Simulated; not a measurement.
Each is relaxed and computed with plane-wave PAW PBE. Which is the only metal?
A) AgI, NiAs type
B) InP, Pm-3n (In on 6c, P on 6d)
C) BeS, NiAs type
D) InAs, NiAs type

D, InAs, NiAs type. InAs: metal; InP: gap 0.50 eV (direct); AgI: gap 0.77 eV (indirect); BeS: gap 1.44 eV (indirect). Constructed cells (a structure type filled with these elements, in neither database checked): InAs, NiAs type; BeS, NiAs type. Typed or built starts, not in the databases checked: InP, Pm-3n (In on 6c, P on 6d); AgI, NiAs type. Not the usual ambient phase: InAs, NiAs type; InP, Pm-3n (In on 6c, P on 6d); AgI, NiAs type. Unstable at this level: BeS, NiAs type. All cells were relaxed under the symmetry of their starts (and spin orders); stability against distortions was not tested throughout. Rows with no word on spin ran without spin polarisation. Scalar-relativistic: spin–orbit coupling is off unless named, which matters more the heavier the elements.

Potentials: the later of the program's two PAW sets.
